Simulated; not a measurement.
ScSi (Cmcm), relaxed with r²SCAN (plane waves, PAW): a = 3.996 Å, b = 9.898 Å, c = 3.662 Å, α = β = γ = 90.00°.

| Property | Value |
|---|---|
| ΔH_f (eV/atom) | -0.89 |
| B₀ by P(V) fit (GPa) | 107 |
| highest Γ mode, no LO–TO term (cm⁻¹) | 393 |

### Question
The same phase is relaxed and computed with LDA in the same code. What are the cell and these values now?

### Answer
a = 3.9130 Å, b = 9.7309 Å, c = 3.6068 Å, α = 90.00°, β = 90.00°, γ = 90.00°.

- ΔH_f (eV/atom) = -0.93
- B₀ by P(V) fit (GPa) = 114
- highest Γ mode, no LO–TO term (cm⁻¹) = 405

Standing as an ambient phase not checked: ScSi, Cmcm (Sc on 4c, Si on 4c). All cells were relaxed under the symmetry of their starts (and spin orders); stability against distortions was not tested throughout. Named crystals with no word on spin ran without spin polarisation.

Potentials: the earlier of the program's two PAW sets. The files were generated under PBE; for other functionals the program regenerates the frozen cores, and for LDA and PBEsol the local potential too.

The program is a plane-wave DFT code.

Formation energies count from the lowest solids of the elements computed at the same level, not from gases.
